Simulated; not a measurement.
# Is this Cd3SeS2 stable against decomposition?

Computed with an electronic-structure code, DFT PBE, scalar-relativistic, plane waves, PAW. Settings: cutoff 420 eV, Γ-centred meshes spaced at most about 0.3 Å⁻¹ (2π included), Gaussian smearing. No spin polarisation.

Energies over the elements count from the elements' standard structures at the same level, with no fitted energy shifts.

Temperature and zero-point effects are left out. The reference forms of S and Se are held partly by dispersion forces, which this level lacks.

The competitors are the elements and 6 reference phases of this chemical system (from databases or known types: Cd2S, Cd2SeS, CdS, CdS2, CdSe, CdSe2), relaxed at the same level; other known phases may be missing.

The candidate was reached from: Se and S ordered on zinc blende sites.

```cif
data_structure
_symmetry_space_group_name_H-M 'P 1'
_symmetry_Int_Tables_number 1
_cell_length_a 4.2523
_cell_length_b 4.2523
_cell_length_c 10.4285
_cell_angle_alpha 90.000
_cell_angle_beta 90.000
_cell_angle_gamma 120.000
_cell_volume 163.30
loop_
_atom_site_label
_atom_site_type_symbol
_atom_site_fract_x
_atom_site_fract_y
_atom_site_fract_z
_atom_site_occupancy
Cd1 Cd 0.00000 0.00000 0.99097 1
Cd2 Cd 0.33333 0.66667 0.66659 1
Cd3 Cd 0.66667 0.33333 0.34292 1
Se1 Se 0.00000 0.00000 0.24786 1
S1 S 0.33333 0.66667 0.91300 1
S2 S 0.66667 0.33333 0.58866 1
```

The lowest competing mixture at this composition:

```tsv
phase	space group	source	share of atoms	ΔE_f (eV/atom)
CdS	P6_3mc (No. 186)	COD	0.6667	-0.660
CdSe	F-43m (No. 216)	Materials Project	0.3333	-0.633
```

Question: What are the hull's energy here, the candidate's formation energy and its margin?

Answer: The hull lies at -0.651 eV/atom, the weighted sum of the last column. The candidate has -0.642 eV/atom, which is 9 meV/atom above it. The candidate matches no cell in the subsets of the Crystallography Open Database and the Materials Project at hand. That margin is within the range where metastable phases are often made. Checks: no imaginary mode on a 2×2×1 q mesh.
